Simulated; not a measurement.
Re:
```xyz
8
Lattice="2.7514 0.0000 0.0000 -1.3757 2.3828 0.0000 0.0000 0.0000 17.7625" Properties=species:S:1:pos:R:3 pbc="T T T"
Re     0.0000     0.0000    11.1018
Re     0.0000     1.5885    13.3159
Re     0.0000     0.0000    15.5405
Re     0.0000     1.5885     0.0000
Re     0.0000     0.0000     2.2220
Re     0.0000     1.5885     4.4466
Re     0.0000     0.0000     6.6608
Re     1.3757     0.7943     8.8813
```

Relaxed with PBEsol. Special points in fractions of this cell's reciprocal vectors: Γ (0.000, 0.000, 0.000); M (0.500, 0.000, 0.000); K (0.333, 0.333, 0.000); A (0.000, 0.000, 0.500); L (0.500, 0.000, 0.500); H (0.333, 0.333, 0.500).

**Question.** List the band energies nearest the Fermi level at these points for PBEsol with spin–orbit coupling (plane waves, PAW).

**Answer.** In eV from the Fermi level; about four levels below and three above (degenerate sets whole), none deeper than 8.9 eV; points with the same levels are listed once.

```csv
k,below,above
Γ,-0.98 -0.98 -0.56 -0.56,0.30 0.30 0.43 0.43
M,-0.59 -0.59 -0.46 -0.46,0.17 0.17 0.19 0.19
K,-0.22 -0.21 -0.11 -0.09,0.04 0.09 0.59
A,-0.11 -0.11 -0.04 -0.04,0.42 0.42 0.70 0.70
L,-0.62 -0.62 -0.43 -0.43,0.06 0.06 0.42 0.42
H,-0.22 -0.22 -0.12 -0.09,0.04 0.18 0.35
```

Space group P-6m2. The start of the workflow was typed in or built on a structure type; neither database checked (COD, Materials Project) lists it. It is not the phase usual at ambient conditions (space group No. 194). The PBEsol relaxation kept the symmetry of its start; whether a distortion lowers the energy is not shown. The run is not spin-polarised.

Potentials: the earlier of the program's two PAW sets. The files were generated under PBE; for other functionals the program regenerates the frozen cores, and for LDA and PBEsol the local potential too.
